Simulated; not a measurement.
A starting guess for NbAs:

```
CELL_PARAMETERS angstrom
     -1.72500     1.72500     5.84000
      1.72500    -1.72500     5.84000
      1.72500     1.72500    -5.84000
ATOMIC_POSITIONS crystal
  Nb 0.50000 0.50000 0.00000
  Nb 0.25000 0.75000 0.50000
  As 0.91600 0.91600 0.00000
  As 0.66600 0.16600 0.50000
```

What pressure and largest force component does the unnamed program at the PBE level (PAW) find here?

3.5 GPa and 0.29 eV/Å.

Cell and atoms are relaxed under the start's symmetry. What changes?

The volume grows by 2.0 % and the energy changes by -5 meV/atom; space group I4_1md. Structure at the end of this first relaxation, on a coarse k-mesh:
```
CELL_PARAMETERS angstrom
     -1.73614     1.73614     5.88118
      1.73614    -1.73614     5.88118
      1.73614     1.73614    -5.88118
ATOMIC_POSITIONS crystal
  Nb 0.49895 0.49895 0.00000
  Nb 0.24895 0.74895 0.50000
  As 0.91705 0.91705 0.00000
  As 0.66705 0.16705 0.50000
```

The cell was relaxed with PBE under the symmetry of its start. The run is not spin-polarised.

Potentials: the later of the program's two PAW sets.
